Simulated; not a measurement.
A run. Input:

Input:
```yaml
crystal:
  lattice:
    - [0.0, 1.807455, 1.807455]
    - [1.807455, 0.0, 1.807455]
    - [1.807455, 1.807455, 0.0]
  atoms:
    - { symbol: Cu, position: [0.0, 0.0, 0.0] }
kpoints:
  mp_grid: { grid: [16, 16, 16] }
basis: { xc_grid: 2 }
hamiltonian:
  xc: pbesol
  pseudopotentials: { kind: paw }
scf:
  occupations: { method: gaussian, width: 0.1 }
relax:
  f_tol: 0.02
  max_steps: 150
  cell: {}
output: { eigenvalues: true }
```

Output (shortened):

```
Pseudopotential: Cu, paw, valence charge 19
Functional definition: PBEsol
Crystal: 1 atoms, lattice volume = 11.810 Å³
Basis set: ecut = 420 eV, 259 PW (Γ), exchange–correlation on 36×36×36 points (8 copies of the dense FFT grid, shifted against one another)
Bands: 14, of which v1, the nominal top of the filled ones, is band 10 counted from 1 (9 counted from 0)
Symmetry: 48 space group operations
Space group: Fm-3m (ITA 225), of the structure as read, at distance tolerance 2.3e-5 Å
k-points: 145 of 4096
SCF iter   1: F=—  HF=-6588.769271 eV  |F-HF|=—  |Δ(HF+E_count)|=         —  Δρ=2.04e-2  dr2=2.54e-2  ethr=1.77e-3  ⟨swp⟩=5.2  Hψ=10100  notcnv=0
preconditioner: auto → none
SCF iter   2: F=—  HF=-6588.763334 eV  |F-HF|=—  |Δ(HF+E_count)|=   5.94e-3  Δρ=8.96e-4  dr2=3.62e-5  ethr=1.34e-4  ⟨swp⟩=2.7  Hψ=4316  notcnv=0  defer=52
SCF iter   3: F=—  HF=-6588.763325 eV  |F-HF|=—  |Δ(HF+E_count)|=   9.35e-6  Δρ=9.29e-4  dr2=4.11e-5  ethr=1.91e-7  ⟨swp⟩=2.0  Hψ=3381  notcnv=0  defer=52
SCF iter   4: F=—  HF=-6588.763349 eV  |F-HF|=—  |Δ(HF+E_count)|=   2.38e-5  Δρ=6.22e-5  dr2=1.85e-7  ethr=1.91e-7  ⟨swp⟩=1.0  Hψ=1974  notcnv=0  defer=52
iter 5 did not close the SCF: its close was put off for the readings that it lacked (scf_convergence_deferred on its scf_iter line)
SCF iter   5: F=-6588.763348 eV  HF=-6588.763348 eV  |F-HF|=2.96e-10  |Δ(HF+E_count)|=   2.21e-7  Δρ=2.65e-6  dr2=3.83e-10  ethr=9.76e-10  ⟨swp⟩=2.4  Hψ=3045  notcnv=0  defer=52
SCF iter   6: F=-6588.763348 eV  HF=-6588.763348 eV  |F-HF|=2.91e-11  |Δ(HF+E_count)|=  1.18e-11  Δρ=4.46e-7  dr2=7.66e-12  ethr=2.01e-12  ⟨swp⟩=2.4  Hψ=6727  notcnv=0
SCF 1 converged in 6 iterations: F = -6588.763348 eV  dr2 = 7.66e-12
relax step   1: F+E_penalty+E_count = -6588.76334832 eV  Δ(F+E_penalty+E_count) = +0.000e0 eV  max|allowed force component| = 0.000e0 eV/Å  Δτ_max = 0.0000 Å  P = -6.383 GPa  Ω = 11.810 Å³  (6 SCF iters, dr2 threshold 1.00e-7 eV, accepted)
Crystal: 1 atoms, lattice volume = 11.553 Å³
Basis set: ecut = 420 eV, 229 PW (Γ), exchange–correlation on 36×36×36 points (8 copies of the dense FFT grid, shifted against one another)
iter 1 solved again at ethr=2.95e-5 eV; its pass at ethr=3.10e-3 eV (dr2=5.60e-3 eV) is discarded
SCF iter   1: F=—  HF=-6588.772504 eV  |F-HF|=—  |Δ(HF+E_count)|=         —  Δρ=8.68e-3  dr2=5.53e-3  ethr=2.95e-5  ⟨swp⟩=1.0  Hψ=13052  notcnv=0
preconditioner: auto → none
SCF iter   2: F=—  HF=-6588.771356 eV  |F-HF|=—  |Δ(HF+E_count)|=   1.15e-3  Δρ=6.63e-4  dr2=3.09e-5  ethr=2.91e-5  ⟨swp⟩=2.2  Hψ=2770  notcnv=0
SCF iter   3: F=—  HF=-6588.771304 eV  |F-HF|=—  |Δ(HF+E_count)|=   5.25e-5  Δρ=4.62e-4  dr2=2.03e-5  ethr=1.63e-7  ⟨swp⟩=2.0  Hψ=3312  notcnv=0
SCF iter   4: F=—  HF=-6588.771298 eV  |F-HF|=—  |Δ(HF+E_count)|=   6.10e-6  Δρ=5.39e-5  dr2=7.07e-8  ethr=1.07e-7  ⟨swp⟩=2.4  Hψ=2887  notcnv=0
iter 5 did not close the SCF: its close was put off for the readings that it lacked (scf_convergence_deferred on its scf_iter line)
SCF iter   5: F=-6588.771298 eV  HF=-6588.771298 eV  |F-HF|=3.06e-10  |Δ(HF+E_count)|=   2.81e-7  Δρ=1.48e-6  dr2=1.56e-10  ethr=3.72e-10  ⟨swp⟩=2.0  Hψ=3420  notcnv=0
SCF iter   6: F=-6588.771298 eV  HF=-6588.771298 eV  |F-HF|=9.09e-13  |Δ(HF+E_count)|=  4.18e-11  Δρ=1.26e-7  dr2=7.70e-13  ethr=1.00e-12  ⟨swp⟩=1.4  Hψ=5601  notcnv=0
SCF 2 converged in 6 iterations: F = -6588.771298 eV  dr2 = 7.70e-13
relax step   2: F+E_penalty+E_count = -6588.77129808 eV  Δ(F+E_penalty+E_count) = -7.950e-3 eV  max|allowed force component| = 0.000e0 eV/Å  Δτ_max = 0.0000 Å  P = -3.245 GPa  Ω = 11.553 Å³  energy of the carried Pulay correction = +1.760e-4 eV  (6 SCF iters, …
Crystal: 1 atoms, lattice volume = 11.299 Å³
iter 1 solved again at ethr=2.92e-5 eV; its pass at ethr=3.10e-3 eV (dr2=5.54e-3 eV) is discarded
SCF iter   1: F=—  HF=-6588.775073 eV  |F-HF|=—  |Δ(HF+E_count)|=         —  Δρ=8.74e-3  dr2=5.48e-3  ethr=2.92e-5  ⟨swp⟩=1.0  Hψ=13026  notcnv=0
preconditioner: auto → none
SCF iter   2: F=—  HF=-6588.773924 eV  |F-HF|=—  |Δ(HF+E_count)|=   1.15e-3  Δρ=6.76e-4  dr2=2.94e-5  ethr=2.88e-5  ⟨swp⟩=2.2  Hψ=2781  notcnv=0
SCF iter   3: F=—  HF=-6588.773872 eV  |F-HF|=—  |Δ(HF+E_count)|=   5.18e-5  Δρ=4.62e-4  dr2=1.98e-5  ethr=1.55e-7  ⟨swp⟩=2.0  Hψ=3314  notcnv=0
SCF iter   4: F=—  HF=-6588.773866 eV  |F-HF|=—  |Δ(HF+E_count)|=   5.88e-6  Δρ=5.71e-5  dr2=7.96e-8  ethr=1.04e-7  ⟨swp⟩=2.5  Hψ=2797  notcnv=0
iter 5 did not close the SCF: its close was put off for the readings that it lacked (scf_convergence_deferred on its scf_iter line)
SCF iter   5: F=-6588.773866 eV  HF=-6588.773866 eV  |F-HF|=4.91e-11  |Δ(HF+E_count)|=   3.45e-7  Δρ=1.20e-6  dr2=8.45e-11  ethr=4.19e-10  ⟨swp⟩=2.0  Hψ=3421  notcnv=0
SCF iter   6: F=-6588.773866 eV  HF=-6588.773866 eV  |F-HF|=1.82e-12  |Δ(HF+E_count)|=  8.37e-11  Δρ=1.36e-7  dr2=1.28e-12  ethr=1.00e-12  ⟨swp⟩=1.2  Hψ=5623  notcnv=0
SCF 3 converged in 6 iterations: F = -6588.773866 eV  dr2 = 1.28e-12
relax step   3: F+E_penalty+E_count = -6588.77386621 eV  Δ(F+E_penalty+E_count) = -2.568e-3 eV  max|allowed force component| = 0.000e0 eV/Å  Δτ_max = 0.0000 Å  P = +0.312 GPa  Ω = 11.299 Å³  energy of the carried Pulay correction = +3.540e-4 eV  (6 SCF iters, …
Crystal: 1 atoms, lattice volume = 11.319 Å³
iter 1 solved again at ethr=2.05e-7 eV; its pass at ethr=3.10e-3 eV (dr2=3.90e-5 eV) is discarded
SCF iter   1: F=—  HF=-6588.773881 eV  |F-HF|=—  |Δ(HF+E_count)|=         —  Δρ=7.22e-4  dr2=3.75e-5  ethr=2.05e-7  ⟨swp⟩=1.8  Hψ=11962  notcnv=0
preconditioner: auto → none
SCF iter   2: F=—  HF=-6588.773872 eV  |F-HF|=—  |Δ(HF+E_count)|=   8.43e-6  Δρ=5.68e-5  dr2=1.94e-7  ethr=1.98e-7  ⟨swp⟩=2.2  Hψ=2795  notcnv=0
SCF iter   3: F=—  HF=-6588.773872 eV  |F-HF|=—  |Δ(HF+E_count)|=   3.28e-7  Δρ=3.81e-5  dr2=1.35e-7  ethr=1.02e-9  ⟨swp⟩=2.0  Hψ=3346  notcnv=0
iter 4 did not close the SCF: its close was put off for the readings that it lacked (scf_convergence_deferred on its scf_iter line)
SCF iter   4: F=-6588.773872 eV  HF=-6588.773872 eV  |F-HF|=1.94e-9  |Δ(HF+E_count)|=   3.47e-8  Δρ=5.14e-6  dr2=6.36e-10  ethr=7.12e-10  ⟨swp⟩=2.5  Hψ=2766  notcnv=0
iter 5 did not close the SCF: its close was put off for the readings that it lacked (scf_convergence_deferred on its scf_iter line)
SCF iter   5: F=-6588.773872 eV  HF=-6588.773872 eV  |F-HF|=9.09e-12  |Δ(HF+E_count)|=   2.77e-9  Δρ=2.09e-7  dr2=3.58e-12  ethr=3.35e-12  ⟨swp⟩=2.0  Hψ=3422  notcnv=0
SCF iter   6: F=-6588.773872 eV  HF=-6588.773872 eV  |F-HF|=9.09e-13  |Δ(HF+E_count)|=  9.09e-13  Δρ=1.43e-8  dr2=1.27e-14  ethr=1.00e-12  ⟨swp⟩=1.0  Hψ=4668  notcnv=0
SCF 4 converged in 6 iterations: F = -6588.773872 eV  dr2 = 1.27e-14
relax step   4: F+E_penalty+E_count = -6588.77387195 eV  Δ(F+E_penalty+E_count) = -5.743e-6 eV  max|allowed force component| = 0.000e0 eV/Å  Δτ_max = 0.0000 Å  P = +0.004 GPa  Ω = 11.319 Å³  energy of the carried Pulay correction = +3.393e-4 eV  (6 SCF iters, …
Crystal: 1 atoms, lattice volume = 11.319 Å³
iter 1 solved again at ethr=1.64e-9 eV; its pass at ethr=3.10e-3 eV (dr2=3.11e-7 eV) is discarded
SCF iter   1: F=—  HF=-6588.773469 eV  |F-HF|=—  |Δ(HF+E_count)|=         —  Δρ=1.11e-4  dr2=1.86e-7  ethr=1.64e-9  ⟨swp⟩=3.4  Hψ=16487  notcnv=0
preconditioner: auto → none
SCF iter   2: F=—  HF=-6588.773468 eV  |F-HF|=—  |Δ(HF+E_count)|=   5.43e-7  Δρ=6.96e-5  dr2=2.27e-7  ethr=9.80e-10  ⟨swp⟩=2.0  Hψ=3341  notcnv=0
SCF iter   3: F=—  HF=-6588.773468 eV  |F-HF|=—  |Δ(HF+E_count)|=   5.03e-8  Δρ=2.88e-5  dr2=3.98e-8  ethr=9.80e-10  ⟨swp⟩=2.3  Hψ=2657  notcnv=0
SCF iter   4: F=—  HF=-6588.773468 eV  |F-HF|=—  |Δ(HF+E_count)|=   1.36e-8  Δρ=2.90e-6  dr2=1.98e-10  ethr=2.09e-10  ⟨swp⟩=2.1  Hψ=2816  notcnv=0
iter 5 did not close the SCF: its close was put off for the readings that it lacked (scf_convergence_deferred on its scf_iter line)
SCF iter   5: F=-6588.773468 eV  HF=-6588.773468 eV  |F-HF|=9.09e-13  |Δ(HF+E_count)|=  1.62e-10  Δρ=5.00e-8  dr2=9.06e-14  ethr=1.04e-12  ⟨swp⟩=2.5  Hψ=3553  notcnv=0
SCF iter   6: F=-6588.773468 eV  HF=-6588.773468 eV  |F-HF|=0.00e0  |Δ(HF+E_count)|=    0.00e0  Δρ=9.29e-9  dr2=1.58e-15  ethr=1.00e-12  ⟨swp⟩=3.0  Hψ=7117  notcnv=0
SCF 5 converged in 6 iterations: F = -6588.773468 eV  dr2 = 1.58e-15
relax step   5: F+E_penalty+E_count = -6588.77346830 eV  Δ(F+E_penalty+E_count) = +4.036e-4 eV  max|allowed force component| = 0.000e0 eV/Å  Δτ_max = 0.0000 Å  P = +0.042 GPa  Ω = 11.319 Å³  stress off target by 4.24e-2 GPa  SCF on the basis re-selected at …
basis re-selected at this cell: Δ(F+E_penalty+E_count) = +4.036e-4 eV, ΔP = +0.039 GPa vs the last step
SCF converged after 6 iterations
Free energy (F): -6588.773468 eV
Harris-Foulkes:  -6588.773468 eV  (|F-HF|=0.00e0)
Internal energy: -6588.771894 eV  (E = F + TS)
E sigma→0 (E₀):  -6588.772681 eV
Entropy (-TS):   -0.001574 eV (-1.574 meV/atom)
Fermi energy:    17.488937 eV
--- Per-component energies (eV) ---
  E_band       = -345.664711
  E_kinetic    = 300.651808
  E_local      = -3971.030117  (includes V_loc(G=0)·N_el)
  E_nonlocal   = 391.081449
  E_hartree    = 1748.989654
  E_xc         = -89.400634
  E_vxc        = -115.888433  (∫ρ·V_xc dr)
  E_paw        = -1625.816569  (= ΣΔE_a)
  E_vpaw       = -448.458946  (= ΣTr[D̂ρ^β])
  E_aug_tail   = 0.000219  (compensation charges beyond the density's cutoff)
  E_ewald      = -3343.453905
  E_core_change = 0.206202  (= ΣΔE_core)
  E_smearing   = -0.001574  (= −TS)
  E_closure    = 0.000000  (closes the sum)
  Σ components = -6588.773468   (vs F -6588.773468, Δ=0.00e0)
  [band-id]    e_kinetic+e_local+e_nonlocal+2·e_hartree+e_vxc+e_vpaw+e_augmentation_tail = -345.664711   (vs E_band -345.664711, Δ=-4.36e-8)
--- Forces (eV/Å), atoms counted from 1 ---
  atom   1  Cu     0.00000000     0.00000000     0.00000000
  max |Σ_I F_I| component: 0.0 eV/Å
--- Stress (GPa, compression-positive) ---
        0.042402       0.000000       0.000000
        0.000000       0.042402       0.000000
        0.000000       0.000000       0.042402
  P = ⅓ Tr σ = 0.0424 GPa (0.424 kbar)
--- Band table (eV; the first three rows and the last of 145) ---
  k-point 0: bands = ["-94.8379", "-52.2894", "-52.2894", "-52.2894", "7.7388", "14.3827", "14.3827", "14.3827", "15.2840", "15.2840", "40.4449", "43.2600", "43.2600", "43.2600"]
  k-point 1: bands = ["-94.8372", "-52.2943", "-52.2901", "-52.2901", "7.8858", "14.3496", "14.4118", "14.4118", "15.2724", "15.2724", "39.6134", "41.6947", "42.8097", "42.8097"]
  k-point 2: bands = ["-94.8353", "-52.3083", "-52.2922", "-52.2922", "8.3201", "14.2618", "14.4840", "14.4840", "15.2519", "15.2519", "36.7112", "41.1297", "42.0444", "42.0444"]
  k-point 144: bands = ["-94.8152", "-52.3750", "-52.3750", "-52.3392", "13.1628", "13.8181", "13.8181", "15.2335", "16.0519", "23.8314", "23.8314", "26.0154", "26.6239", "46.2737"]
--- Relaxed structure (4 steps of the walk, 4 accepted, 1 SCFs on fresh bases) ---
  F+E_penalty+E_count = -6588.77346830 eV   max|allowed force component| = 0.000e0 eV/Å   (the final SCF, on the basis selected at the relaxed cell)
  cell:  # Å, volume = 11.3193 Å³
    - [0.0, 1.7820912818503578, 1.7820912818503578]
    - [1.7820912818503578, 0.0, 1.7820912818503578]
    - [1.7820912818503578, 1.7820912818503578, 0.0]
  atoms:
    - { symbol: Cu, position: [0.0, 0.0, 0.0] }
```

Cost: around 8 core-seconds (rough) on shared cores.

The cell was relaxed with PBEsol under the symmetry of its start. No spin polarisation was allowed.

Potentials: the later of the program's two PAW sets.

The program is a plane-wave DFT code.
